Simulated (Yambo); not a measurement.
BSE-type run in Yambo on a free-standing WSe$_{2}$ bilayer (symmetry P-3m1, slab cell 29.4 Å high), at zero momentum.

Quantum ESPRESSO step (PBE, PseudoDojo stringent norm-conserving files, scalar-relativistic):
```
&CONTROL
  calculation = 'nscf'
  pseudo_dir = './pseudo'
  outdir = './out'
/
&SYSTEM
  ibrav = 0
  nat = 6
  ntyp = 2
  ecutwfc = 104.0
  ecutrho = 416.0
  occupations = 'fixed'
  force_symmorphic = .true.
  nbnd = 118
  assume_isolated = '2D'
/
&ELECTRONS
  conv_thr = 6.000000000000001e-09
  diago_full_acc = .true.
  diago_thr_init = 1e-08
/
ATOMIC_SPECIES
Se 78.9710 Se.upf
W 183.8400 W.upf
CELL_PARAMETERS angstrom
  3.283685762527   0.000000000000   0.000000000000
 -1.641842881264   2.843755288394   0.000000000000
  0.000000000000   0.000000000000  29.400000000000
ATOMIC_POSITIONS crystal
Se   0.333333333000   0.666666667000  -0.166045552600
Se   0.333333333000   0.666666667000  -0.051440101900
Se   0.666666666333   0.333333333667   0.051440101900
Se   0.666666666333   0.333333333667   0.166045552600
W   0.666666666333   0.333333333667  -0.108731170500
W   0.333333333000   0.666666667000   0.108731170500
K_POINTS automatic
12 12 1 0 0 0
```

Yambo input:
```
rim_cut
rim_w
optics
bse
bss
dipoles
em1s
RandQpts= 1000000
RandGvec= 2 Ry
CUTGeo= "slab z"
RandGvecW= 1000 mRy
FFTGvecs= 30 Ry
Chimod= "HARTREE"
BSKmod= "SEX"
BSEmod= "resonant"
BSSmod= "hs"
BSENGexx= 10 Ry
BSENGBlk= 3 Ry
% KfnQP_E
 0.508 | 1.0 | 1.0 |
%
% BSEQptR
 1 | 1 |
%
% BSEBands
 54 | 70 |
%
% BEnRange
 0.0 | 7.1 | eV
%
% BDmRange
 0.1 | 0.1 | eV
%
BEnSteps= 142
% BLongDir
 1.0 | 0.0 | 0.0 |
%
BSHayTrs= -0.02
BSSNEig= 24
WRbsWF
% BndsRnXs
 39 | 113 |
%
NGsBlkXs= 3 Ry
% LongDrXs
 1.0 | 1.0 | 0.0 |
%
```

From the report:

The dimension is k points × valence × conduction bands = 144 × 9 × 8 = 10368.
```
   [SLEPC] Approach                          : Krylov-Schur
   [SLEPC] Number of requested eigenvalues   :  24
   [SLEPC] Number of eigenvalues        [NEV]:  24
    [K] Dimension                                    :  10368
    [K] Bands                                        :   54   70
    [K] Exchange res                                 : yes
    [K] Correlation res                              : yes
    [K] W interaction is bare                        : no
    [K] RL vectors exchange                          :   985
    [K] RL vectors correlation                       :  181
    [W] Matrix size                                  :  181
    [W] Bands                                        :   39  113
    [W] Coulomb Cutoff                               : slab z
    [W] Hxc Kernel                                   : HARTREE
```

Spin-orbit coupling is not included.

Geometry relaxed with PBE+D3(BJ).
